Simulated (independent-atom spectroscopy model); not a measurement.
Line intensities are computed for a thin foil, without absorption or detector efficiency. Only a fixed set of main lines is modelled (Kα, Kβ; from Sc Lℓ, Lη, Lα, Lβ1-4,6,15, Lγ1-3; from Gd Mα and Mβ, which are rough), and Siegbahn partners within 80 eV are merged at their weighted mean. Lines under 0.5 % are left out. Conditions: 80 keV beam, spectrum up to 20 keV.

Q: Every element of the compound shows at least one peak. Which elements are present, and in what ratio?

| energy (keV) | relative intensity |
| --- | --- |
| 0.395 | 10.4 |
| 0.401 | 3.7 |
| 0.452 | 25.3 |
| 0.458 | 9.4 |
| 0.529 | 3.5 |
| 2.634 | 1.3 |
| 2.984 | 34.2 |
| 3.151 | 12.9 |
| 3.223 | 3.2 |
| 3.348 | 3.1 |
| 3.520 | 1.2 |
| 3.747 | 0.57 |
| 4.509 | 100.0 |
| 4.932 | 13.0 |

In this model the signal per atom, relative to the largest, is 0.975 for the peak at 4.509, 1.00 for the peak at 2.984.

A: Ti₃Ag. Assignments: 0.395 Ti Lℓ, 0.401 Ti Lη, 0.452 Ti Lα1,2, 0.458 Ti Lβ1, 0.529 Ti Lβ3,4, 2.634 Ag Lℓ, 2.984 Ag Lα1,2, 3.151 Ag Lβ1, 3.223 Ag Lβ3,4, 3.348 Ag Lβ2,15, 3.520 Ag Lγ1, 3.747 Ag Lγ2,3, 4.509 Ti Kα1,2, 4.932 Ti Kβ1,3. Intensity over signal per atom gives Ti 100.0/0.975 ≈ 100, Ag 34.2/1.00 ≈ 34, in the ratio 3 : 1.
